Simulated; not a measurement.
Given:

Ga₂O₃:
Space group R-3m, hexagonal axes (No. 166); a = 2.9790 Å, b = 2.9790 Å, c = 20.7118 Å, α = 90.00°, β = 90.00°, γ = 120.00°

```
atom  site  symmetry       x       y       z
----  ----  --------  ------  ------  ------
Ga      6c        3m  0.0000  0.0000  0.4006
O       3a       -3m  0.0000  0.0000  0.0000
O       6c        3m  0.0000  0.0000  0.2312
```
(The calculation used a cell of 5 atoms; values per cell refer to that cell.)

This is the r²SCAN+D4-relaxed structure.

Problem. All from the unnamed program at the r²SCAN+D4 level (PAW), unless another level is named. Predict the Bader charges.

Solution. Ga +1.97, O -1.39 to -1.28 e.

The cell is a constructed one: a structure type filled with these elements; neither database checked (COD, Materials Project) lists it. It is not the phase usual at ambient conditions (space group No. 12, 167). The r²SCAN+D4 relaxation kept the symmetry of its start. At this level the phase is mechanically unstable.

Potentials: the earlier of the program's two PAW sets. The files were generated under PBE; for other functionals the program regenerates the frozen cores, and for LDA and PBEsol the local potential too.
